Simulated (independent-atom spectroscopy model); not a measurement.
**X-ray reflectivity of Ir / IrO₂ / Ta / B₄C / Si**

Calculated: specular X-ray reflectivity by Parratt recursion with Névot-Croce roughness and Henke factors; no beam divergence or background; θ is the grazing angle of incidence, not 2θ. Photon energy 17479.3 eV; layers from the top.

```csv
layer,density (g/cm³),thickness (nm),roughness of its top (nm)
Ir,21.16,11.3,0.35
IrO₂,9.96,3.5,0.34
Ta,16,15.7,0.96
B₄C,2.45,11.7,0.21
Si,2.33,substrate,0.81
```

```
θ (°)  log₁₀ R
 0.06    -0.02
 0.07    -0.02
 0.08    -0.03
 0.09    -0.03
  0.1    -0.04
 0.11    -0.04
 0.12    -0.05
 0.13    -0.05
 0.14    -0.06
 0.15    -0.06
 0.16    -0.07
 0.17    -0.07
 0.18    -0.08
 0.19    -0.09
  0.2    -0.10
 0.21    -0.11
 0.22    -0.13
 0.23    -0.15
 0.24    -0.19
 0.25    -0.21
 0.26    -0.25
 0.27    -0.31
 0.28    -0.41
 0.29    -0.50
  0.3    -0.66
 0.31    -0.99
 0.32    -1.52
 0.33    -1.50
 0.34    -1.30
 0.35    -1.31
 0.36    -1.35
 0.37    -1.24
 0.38    -1.15
 0.39    -1.17
  0.4    -1.35
 0.41    -1.70
 0.42    -2.13
 0.43    -2.14
 0.44    -2.04
 0.45    -2.18
```

The reflectivity stays below one half from 0.27° on. Away from its ends the grid shows 3 minima deeper than 0.02 in log₁₀ R, and log₁₀ R is -2.2 at 0.45°.
